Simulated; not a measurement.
# Property card for ZrO2

ZrO₂:
```
ZrO2
1.0
    5.32449     0.00000     0.00000
    0.00000     5.09835     0.00000
    0.00000     0.00000     5.12774
Zr O
4 8
Direct
  0.03046   0.73430   0.74998
  0.96954   0.26570   0.24998
  0.46954   0.73430   0.24998
  0.53046   0.26570   0.74998
  0.22559   0.46561   0.50163
  0.77441   0.53439   0.00163
  0.27441   0.46561   0.00163
  0.72559   0.53439   0.50163
  0.36439   0.93516   0.60440
  0.63561   0.06484   0.10440
  0.13561   0.93516   0.10440
  0.86439   0.06484   0.60440
```

Space group Pca2_1 (No. 29); conventional cell a = 5.3245 Å, b = 5.0983 Å, c = 5.1277 Å, α = 90.00°, β = 90.00°, γ = 90.00°.

Method: plane-wave PAW PBE. Geometry: relaxed at this level of theory. Other levels are named where they apply.

### Cell and energy

```yaml
volume_per_atom: 11.60 Å³
density: 5.88 g/cm³
Formation energy from the elements (no fitted shifts): -3378 meV/atom
```

### Electronic structure

```yaml
band_gap: 3.86 eV (indirect)
valence_band_maximum: at Γ
conduction_band_minimum: off the standard path, at k = (0.266, 0.417, 0.380) in fractions of the reciprocal vectors
smallest_direct_gap_on_the_standard_path: 3.99 eV
electron_effective_mass: 1.3, 2.2, 3.4 mₑ (principal values)
hole_effective_mass: 1.0 along x, 2.0 along z (mₑ)
Gap with spin–orbit coupling: 3.84 eV
```

Symmetry was held in the PBE relaxation. The run is not spin-polarised. The references are the lowest solids computed at this level, not always the standard phases (solids in place of the gases). Scalar-relativistic: spin–orbit coupling is off unless named, which matters more the heavier the elements.

Potentials: the earlier of the program's two PAW sets.
